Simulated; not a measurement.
Given:

PtS₂:
Space group P-3m1 (No. 164); a = 3.551 Å, b = 3.551 Å, c = 5.203 Å, α = 90.00°, β = 90.00°, γ = 120.00°

```csv
atom,site,symmetry,x,y,z
Pt,1a,-3m.,0.0000,0.0000,0.0000
S,2d,3m.,0.3333,0.6667,0.2356
```

This is the r²SCAN+D4-relaxed structure.

Problem. All from DFT-r²SCAN+D4 with PAW potentials, unless another level is named. Predict the Bader charges.

Solution. Pt +0.53, S -0.27 e.

The r²SCAN+D4 relaxation kept the symmetry of its start. The run is not spin-polarised. Scalar-relativistic: spin–orbit coupling is off unless named, which matters more the heavier the elements.

Potentials: the later of the program's two PAW sets.
